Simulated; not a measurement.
**How the functional changes AcSb (rocksalt start)**

The compound was started in one structure type and brought to zero pressure at each level (plane-wave PAW code unnamed, Gaussian smearing of 0.05 eV, scalar-relativistic unless SOC, spin–orbit coupling, is named).

The structure was built from a prototype; whether the compound forms in it isn't claimed.

The cell at PBEsol (neighbours within 15 % of each site's shortest distance, so a longer bond may be listed from one end only): Symmetry: Fm-3m, No. 225, cubic system. The conventional cell has a = 6.698 Å, b = 6.698 Å, c = 6.698 Å, α = 90.00°, β = 90.00°, γ = 90.00°. Around Ac (site symmetry m-3m) lie 6 Sb at 3.35 Å. Sb (site symmetry m-3m) is surrounded by 6 Ac at 3.35 Å.

| level | cutoff (eV) | k-mesh | final group | a (Å) | V (Å³/atom) | gap (eV) | B0 (GPa) | E_f (eV/atom) |
| --- | --- | --- | --- | --- | --- | --- | --- | --- |
| PBEsol | 600 | 8×8×8 | Fm-3m | 6.698 | 37.56 | semimetal (overlap 0.4) | 52 | -1.20 |
| PBE | 600 | 10×10×10 | Fm-3m | 6.791 | 39.16 | semimetal (overlap 0.2) | 48 | -1.23 |

**Question.** Estimate the row for r²SCAN (600 eV, 10×10×10 mesh).

**Answer.** final group Fm-3m, a (Å) 6.806, V (Å³/atom) 39.40, gap (eV) 0.10, B0 (GPa) 51, E_f (eV/atom) -1.51.

Volumes against PBE: PBEsol −4.1 %, r²SCAN +0.6 %. PBEsol < PBE is the usual order of volumes: a stronger gradient correction lowers the energy of inhomogeneous, expanded densities and so lengthens the bonds (here 1.4 % in length from PBEsol to PBE, a third of the change in volume). Of these two, the larger cell is the softer: stretching the PBEsol crystal to the PBE volume along its own (Murnaghan) curve would take its modulus to B0 (V0/V)^B0′ = 52 × (37.56/39.16)^3.5 = 45 GPa, against 48 GPa found, so volume alone would soften it more than is found. The formation energy spans 0.31 eV/atom over the functionals (r²SCAN lowest, PBEsol highest); the spread holds the functional's effect on the elements as well as on the compound.

Spin–orbit coupling is left out, which matters for the heaviest elements here. The PAW datasets are PBE ones. Semimetal marks a closed-shell electron count whose filled and empty bands touch or overlap (in eV, over the k-mesh); semilocal functionals overstate such overlaps, so the smaller ones may in fact be gaps. Gaps are (generalised) Kohn–Sham gaps. E_f is the formation energy from the elements run alike, at 0 K, without zero-point energy; it is good to about 0.01 eV/atom as a calculation.

All runs used the PAW datasets of the set soft_2.

Wall time of the runs with 2 atoms in the input, where recorded: PBEsol single point (5 runs), 1.8 to 6.9 s each on 4 threads of Arm Neoverse V1; r2SCAN single point (6 runs), 14 to 55 s each on 2 threads of Arm Neoverse N1; PBE single point (8 runs), 18 to 70 s each on 2 threads (processor not recorded). Launch command of the longest: `dft run input.yaml --threads 2 --pin off --max-ram 2662MiB --backend cpu --events-out ev --progress --plain --runs-dir out`. The times give a sense of scale, and aren't a controlled comparison. Some hosts were shared with other jobs. The program was a development build.
